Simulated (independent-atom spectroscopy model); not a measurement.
# Electron backscattering and penetration of YbSn

Material: YbSn, density 8.95 g/cm³ (from a cell in the Crystallography Open Database). Simulated by single-scattering Monte Carlo in a thick homogeneous target (6000 tracks per energy, so values carry statistical noise): Dirac partial-wave elastic cross sections of free atoms and continuous slowing down by the Joy-Luo formula, without straggling or secondary electrons. Tracks are followed down to 3 % of the beam energy or 100 eV, whichever is larger.

Input settings:

```yaml
task: "sem"
elements: ["Yb", "Sn"]
counts: [1, 1]
density: 8.95   # g/cm^3
beam_energy: [2, 7, 50]   # keV
tilt: 0   # deg
```

Beam tilt 0° from the normal.

```tsv
beam (keV)	backscatter coefficient	mean exit energy / beam energy	depth holding 99 % of tracks (nm)	median deposition depth (nm)	radius holding 90 % of exits (nm)
2	0.41	0.73	41	11	17
7	0.43	0.74	220	63	110
50	0.45	0.77	4700	1400	2600
```

Run: 1.5 s of CPU time on 1 thread of Intel(R) Xeon(R) Processor @ 2.60GHz (shared host), peak memory 0.87 GiB.
